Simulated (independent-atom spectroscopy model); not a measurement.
Model calculation of the angle-resolved photoelectron peak ratio of a uniform film on a substrate, with effective attenuation lengths from TPP-2M inelastic mean free paths (nominal band gaps) corrected for elastic scattering by the single-scattering albedo, Dirac-Hartree-Slater cross sections, magic-angle geometry in the dipole approximation. Angles are from the surface normal. Film Sc (2.81 g/cm³) on InP (4.81 g/cm³), photon energy 1486.7 eV, peaks Sc 2p3/2 (film) and In 3d5/2 (substrate).

Attenuation lengths: 2.43 nm for the film peak in the film, 2.34 nm for the substrate peak in the film and 1.98 nm in the substrate.

Question: The model is R = R∞·[1 − exp(−d/(L_f cos θ))]/exp(−d/(L_s cos θ)), with L_f and L_s the lengths of the film and substrate peaks in the film, and R∞ = 0.7332 the ratio of the two bulk signals. How thick is the film?

```csv
emission angle (°),film/substrate ratio
0,4.22
10,4.37
20,4.88
30,5.95
40,8.20
45,10.3
50,13.8
55,20.1
```

Answer: d = 4.5 nm. At normal emission 1 − exp(−d/L_f) = 0.843 and exp(−d/L_s) = 0.146, which gives R ≈ 4.22.
